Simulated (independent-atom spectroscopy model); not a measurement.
Angle-resolved photoemission from 3.8 nm Au on SiO₂

Calculated: angle-resolved photoelectron peak ratio of a uniform film on a substrate, with effective attenuation lengths from TPP-2M inelastic mean free paths (nominal band gaps) corrected for elastic scattering by the single-scattering albedo, Dirac-Hartree-Slater cross sections, magic-angle geometry in the dipole approximation. Angles are from the surface normal. Film Au (18.31 g/cm³) on SiO₂ (2.2 g/cm³), photon energy 1486.7 eV, peaks Au 4d5/2 (film) and O 1s (substrate).

Attenuation lengths: 1.07 nm for the film peak in the film, 0.930 nm for the substrate peak in the film and 2.59 nm in the substrate.

The ratio is R = R∞·[1 − exp(−d/(L_f cos θ))]/exp(−d/(L_s cos θ)), with L_f and L_s the first two lengths and R∞ = 2.120 the ratio of the bulk signals, which holds the third.

```tsv
emission angle (°)	film/substrate ratio
0	122
10	130
20	160
30	233
```
